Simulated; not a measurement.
**Vibrational response of MnCo**

Theory: DFT PBE, scalar-relativistic, plane waves, PAW. Cutoff 420 eV, 20×20×20 k-points (Γ-centred), Gaussian smearing of 0.20 eV. Collinear spin, site moments -2.8, -1.3 μB. Phonons by linear response, acoustic sum rule imposed.

Relaxed structure:
```
Mn Co
1.0
     2.85321    0.00000    0.00000
     0.00000    2.85321    0.00000
     0.00000    0.00000    2.85321
Mn Co
1 1
Direct
  0.50000 0.50000 0.50000
  0.00000 0.00000 0.00000
```

The structure comes from a generated guess, relaxed at this level; another structure or a mixture of phases may lie lower. In a metal, frequencies depend on the k mesh and the smearing, soft modes most.

Question: Is this structure stable against zone-centre distortions?

Answer: Yes, at Γ: no optical mode is imaginary. Strains and other wave vectors aren't tested by this run.

Question: List the optical modes at Γ (i marks imaginary ones).

Answer:
```json
{"frequency (THz)": "7.83", "degeneracy": "3"}
```

Run time: the PBE phonon run behind this took 4.5 min of wall time on one thread of Intel Xeon at 2.7 GHz, with a peak memory of 1.6 GiB. Command: `dft run input.yaml --threads 1 --pin off --max-ram 2560MiB --backend cpu --events-out ev --progress --plain --runs-dir out`. The host was shared, and the program was a development build.
